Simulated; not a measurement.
# Computed properties of TePb

TePb:
Space group F-43m (No. 216); a = 7.336 Å, b = 7.336 Å, c = 7.336 Å, α = 90.00°, β = 90.00°, γ = 90.00°

```
atom  site  symmetry       x       y       z
----  ----  --------  ------  ------  ------
Te      4c      -43m  0.2500  0.2500  0.2500
Pb      4a      -43m  0.0000  0.0000  0.0000
```
(The calculation used a cell of 2 atoms; values per cell refer to that cell.)

Space group F-43m (No. 216), zinc blende; conventional cell a = b = c = 7.336 Å, α = β = γ = 90.00°.

Method: DFT-PBE with PAW potentials. Geometry: relaxed at this level of theory. Other levels are named where they apply.

**Cell and energy**

```json
{
  "volume_per_atom": "49.34 Å³",
  "density": "5.63 g/cm³",
  "Formation energy from the elements (no fitted shifts)": "-0.22 eV/atom"
}
```

**Electronic structure**

```json
{
  "band_gap": "0.63 eV (indirect)",
  "valence_band_maximum": "at W",
  "conduction_band_minimum": "at X (3 equivalent valleys)",
  "smallest_direct_gap_on_the_standard_path": "1.20 eV",
  "electron_effective_mass": "0.37, 0.37, 2.4 mₑ (principal values)",
  "hole_effective_mass": "0.46 mₑ (isotropic)"
}
```

**Mechanics**

```json
{
 "Bulk modulus (Birch–Murnaghan fit)": "24.4 GPa",
 "Pressure derivative B′": "4.2"
}
```

The cell is a constructed one: a structure type filled with these elements; neither database checked (COD, Materials Project) lists it. It is not the phase usual at ambient conditions (space group No. 225). The cell was relaxed with PBE under the symmetry of its start; whether a distortion lowers the energy is not shown. The references are the lowest solids computed at this level, not always the standard phases. Spin–orbit coupling is left out wherever it is not named.

Potentials: the later of the program's two PAW sets.
